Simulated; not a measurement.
How far is this BP from the hull?

Theory: DFT PBE, scalar-relativistic, plane waves, PAW. All cells share a 420 eV cutoff and Γ-centred k meshes spaced at most about 0.3 Å⁻¹ (2π included). No spin polarisation.

The zero of energy is the elements' standard structures at the same level; no fitted shifts are applied. The references include black phosphorus.

Temperature and zero-point effects are left out. The reference form of P is held partly by dispersion forces, which this level lacks.

The competitors are the elements and 2 reference phases of this chemical system (from databases or known types: B6P, BP), relaxed at the same level; other known phases may be missing.

The candidate was reached from: 4-connected net, two elements alternating.

```yaml
crystal:
  lattice:
    - [5.88452, 0.00000, 0.00000]
    - [0.00000, 5.88452, 0.00000]
    - [0.00000, 0.00000, 3.17688]
  atoms:
    - { symbol: B, position: [0.10062, 0.32808, 0.23346] }
    - { symbol: B, position: [0.89938, 0.67192, 0.73346] }
    - { symbol: B, position: [0.67192, 0.10062, 0.98346] }
    - { symbol: B, position: [0.32808, 0.89938, 0.48346] }
    - { symbol: P, position: [0.33086, 0.10703, 0.01654] }
    - { symbol: P, position: [0.66914, 0.89297, 0.51654] }
    - { symbol: P, position: [0.89297, 0.33086, 0.76654] }
    - { symbol: P, position: [0.10703, 0.66914, 0.26654] }
```

Problem. Is it stable, and against what?

Solution. Not the lowest form: another structure of the same formula lies lower. Its formation energy is 0.185 eV/atom. The lowest competing phase at this composition is this:

```tsv
phase	space group	source	share of atoms	ΔE_f (eV/atom)
BP	F-43m (No. 216)	Materials Project	1.0000	-0.429
```

The candidate lies 0.61 eV/atom above this phase. The candidate matches no cell in the subsets of the Crystallography Open Database and the Materials Project at hand. The margin is far too high for a likely synthesis.
